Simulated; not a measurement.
With the unnamed program at the PBE level (PAW), ScRhN$_{2}$ in the trigonal phase (R-3m; Sc on 3b, Rh on 3a, N on 6c) relaxes to a = 3.280 Å, c = 17.546 Å. Sc has 6 nearest neighbours from 2.18 Å (octahedral); Rh has 2 nearest neighbours from 1.83 Å (linear). Its formation energy from the elements is -0.24 eV/atom, with no fitted shifts.

Electronic character: metallic (no gap). The magnetic state found is non-magnetic (starting moments vanished).

The start of the workflow was typed in or built on a structure type; neither database checked (COD, Materials Project) lists it. Whether it is the stable phase at ambient conditions was not checked. Symmetry was held in the PBE relaxation; its stability against distortions is not shown here. The workflow began spin-polarised and lost its moments. The references are the lowest solids computed at this level, not always the standard phases (solids in place of the gases). Scalar-relativistic: spin–orbit coupling is off unless named, which matters more the heavier the elements.

Potentials: the earlier of the program's two PAW sets.
